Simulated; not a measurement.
Mo2N:
```
CELL_PARAMETERS angstrom
     -2.10689     2.10689     3.97561
      2.10689    -2.10689     3.97561
      2.10689     2.10689    -3.97561
ATOMIC_POSITIONS crystal
  Mo 0.98927 0.48927 0.50000
  Mo 0.23927 0.23927 0.00000
  Mo 0.76073 0.76073 0.00000
  Mo 0.51073 0.01073 0.50000
  N  0.25000 0.75000 0.50000
  N  0.50000 0.50000 0.00000
```

Relaxed with PBEsol. Special points in fractions of this cell's reciprocal vectors: Γ (0.000, 0.000, 0.000); X (0.000, 0.000, 0.500); P (0.250, 0.250, 0.250); N (0.000, 0.500, 0.000); M (0.500, 0.500, -0.500); S (0.320, 0.680, -0.320); S0 (-0.320, 0.320, 0.320); R (-0.140, 0.140, 0.500); G (0.500, 0.500, -0.140).

List the band energies nearest the Fermi level at these points for DFT-PBEsol with PAW potentials.

In eV from the Fermi level; about four levels below and three above (degenerate sets whole), none deeper than 8.9 eV; points with the same levels are listed once.

```csv
k,below,above
Γ,-0.94 -0.94 -0.61 -0.61 -0.38,0.29 1.76 2.47
X,-1.98 -1.98 -1.71 -1.71,0.06 0.06 1.51 1.51
P,-1.51 -1.51 -1.32 -1.32,0.74 0.74 1.07 1.07
N,-1.90 -0.73 -0.38 -0.12,0.29 1.14 1.21
M,-3.80 -3.80 -0.02 -0.02,0.15 0.15 0.58 0.58
S,-1.27 -1.24 -0.33 -0.20,0.92 1.20 1.26
R,-2.51 -2.51 -1.78 -1.78,0.46 0.46 1.10 1.10
```

Space group I4_1/amd (anti-anatase). The workflow started from a Materials Project entry (that database holds measured and hypothetical structures alike); the Crystallography Open Database files this formula in space group No. 141, but the cells were not matched. Whether it is the stable phase at ambient conditions was not checked. Symmetry was held in the PBEsol relaxation; phonons show weakly imaginary modes. The run is not spin-polarised. Spin–orbit coupling is left out wherever it is not named.

Potentials: the earlier of the program's two PAW sets. The files were generated under PBE; for other functionals the program regenerates the frozen cores, and for LDA and PBEsol the local potential too.
